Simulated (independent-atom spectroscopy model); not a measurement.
# Cs₂YInI₆: ion backscattering

Material: Cs₂YInI₆, density 3.923 g/cm³ (from a DFT-relaxed cell). Calculated for a thin film: kinematic factor at the mean atomic weight, Rutherford cross section in the laboratory frame with L'Ecuyer screening, area = atoms × cross section. Energy loss, isotope splitting and nuclear resonances are left out, resolution is ideal, and atoms about as light as the ion give no peak.

Input settings:

```yaml
task: "rbs"
elements: ["Cs", "Y", "In", "I"]
counts: [2, 1, 1, 6]
density: 3.923   # g/cm^3
ion: "He"
ion_energy: 2.0   # MeV
scattering_angle: 120   # deg
```

Conditions: 2 MeV ⁴He ions, scattering angle 120°.

```
energy (keV)  assignment  relative intensity  kinematic factor  cross section (b/sr)
        1747           Y                 9.0            0.8736                  3.47
        1801          In                14.3            0.9007                  5.47
        1819           I               100.0            0.9097                  6.40
        1827          Cs                35.9            0.9136                  6.89
```
